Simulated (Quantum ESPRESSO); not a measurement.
## Quadrupole interaction in Hf₂SO₃ (changed cell)

```
CELL_PARAMETERS angstrom
      3.55460     0.00000     0.00000
      0.00000     3.89820     0.00000
      0.00000     0.00000     6.24270
ATOMIC_POSITIONS crystal
  Hf 0.50000 0.50000 0.40279
  Hf 0.00000 0.00000 0.02559
  S  0.00000 0.50000 0.67882
  O  0.00000 0.50000 0.18155
  O  0.50000 0.00000 0.89895
  O  0.50000 0.00000 0.31230
```
The cell was made here from a computed Materials Project entry: one of 4 O replaced by S, cell and atoms relaxed (PBE without dispersion, pw.x of a modified build of Quantum ESPRESSO, symmetry kept). The parent is HfO2 in P4₂/nmc. The swapped cell is a model, not a known phase. Stability against distortions was not tested. The run has no spin polarisation.

Convention: |Vzz| is the largest principal value, η_Q = (Vxx − Vyy)/Vzz, |C_Q| = |eQVzz/h|. Cores are frozen. Against all-electron runs on small test molecules, this scheme's |Vzz| missed by −3 % on S, −2 to +6 % on O. Hf had no test against all-electron runs. Spin–orbit coupling is left out, a limit on Hf.

Quadrupole moments taken as inputs (sizes, barn, from the tables of PySCF and pymatgen): ¹⁷⁷Hf 3.37, ³³S 0.0678, ¹⁷O 0.0256.

Question: What do the calculations give at each independent site (field gradients by PBE PAW (JTH datasets; density from pw.x of Quantum ESPRESSO, gradients reconstructed from it by a script), 22.5 Ha, k-mesh 6×6×5 through Γ)?

Answer: 
```json
[
 {"site": "Hf1 (atom 1)", "site symmetry": "mm2", "Vzz (10²¹ V/m²)": "-21.49", "η_Q": "0.25", "∣C_Q∣ (MHz)": "1750 (¹⁷⁷Hf)"},
 {"site": "Hf2 (atom 2)", "site symmetry": "mm2", "Vzz (10²¹ V/m²)": "-48.26", "η_Q": "0.32", "∣C_Q∣ (MHz)": "3930 (¹⁷⁷Hf)"},
 {"site": "S (atom 3)", "site symmetry": "mm2", "Vzz (10²¹ V/m²)": "2.00", "η_Q": "0.39", "∣C_Q∣ (MHz)": "3.27 (³³S)"},
 {"site": "O1 (atom 4)", "site symmetry": "mm2", "Vzz (10²¹ V/m²)": "-0.78", "η_Q": "0.20", "∣C_Q∣ (MHz)": "0.48 (¹⁷O)"},
 {"site": "O2 (atom 5)", "site symmetry": "mm2", "Vzz (10²¹ V/m²)": "-3.47", "η_Q": "0.49", "∣C_Q∣ (MHz)": "2.15 (¹⁷O)"},
 {"site": "O3 (atom 6)", "site symmetry": "mm2", "Vzz (10²¹ V/m²)": "-1.74", "η_Q": "0.85", "∣C_Q∣ (MHz)": "1.08 (¹⁷O)"}
]
```
